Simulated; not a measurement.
AlWB (space group Cmcm)

```yaml
crystal:
  lattice:
    - [1.59698, -6.95717, 0.00000]
    - [1.59698, 6.95717, 0.00000]
    - [0.00000, 0.00000, 3.10063]
  atoms:
    - { symbol: Al, position: [0.69970, 0.30030, 0.25000] }
    - { symbol: Al, position: [0.30030, 0.69970, 0.75000] }
    - { symbol: B, position: [0.53428, 0.46572, 0.25000] }
    - { symbol: B, position: [0.46572, 0.53428, 0.75000] }
    - { symbol: W, position: [0.08995, 0.91005, 0.75000] }
    - { symbol: W, position: [0.91005, 0.08995, 0.25000] }
```

The slice is a (130) plane (indices of the conventional cell) through the point (0.300, 0.700, 0.750) (fractional), spanned by u = [001] and v = [210] in vectors of this cell: u (3.10 Å) and v (8.45 Å, at 90° to u). It covers one period; positions are fractions (u, v).

Level of theory: PBEsol (plane waves to 420 eV, PAW, scalar-relativistic). k mesh 15×15×15. These are valence fields of a PAW run, semicore shells included where kept as valence: close to a nucleus they are smooth pseudo fields. AlWB is run without spin polarisation. AlWB was relaxed with its symmetry unable to fall. Spin-orbit coupling is left out, though W is heavy.

Question: Sketch the electrostatic potential energy of an electron, from the cell's mean on this plane as a map.

Answer: 
```
v \ u  0.00  0.10  0.20  0.30  0.40  0.50  0.60  0.70  0.80  0.90
-----  ----  ----  ----  ----  ----  ----  ----  ----  ----  ----
0.96      x     x     x  <3.0   8.9  10.7   8.9  <3.0     x     x
0.86    8.1   8.3   8.0   6.5   3.7  <3.0   3.7   6.5   8.0   8.3
0.75   11.0   9.8   4.9  <3.0     x     x     x  <3.0   4.9   9.8
0.64   10.3  10.2   9.8   8.2   6.0   4.8   6.0   8.2   9.8  10.2
0.54   <3.0  <3.0   3.6   5.4   4.3     x   4.3   5.4   3.6  <3.0
0.43   <3.0   4.0   6.7   8.6   9.0   8.9   9.0   8.6   6.7   4.0
0.32   10.5   9.0   3.7  <3.0     x     x     x  <3.0   3.7   9.0
0.21   10.1   8.1  <3.0  <3.0     x     x     x  <3.0  <3.0   8.1
0.11   <3.0  <3.0   5.0   7.5   8.1   8.1   8.1   7.5   5.0  <3.0
0.00      x     x     x  <3.0   8.7  10.9   8.7  <3.0     x     x
```

Values: electrostatic potential energy of an electron, from the cell's mean, in eV. Points within 0.8 Å of a nucleus are blanked (x), as the pseudised field means little there. Values under 3 eV are set to 3. The zero, the cell's mean, hangs on the PAW cores.
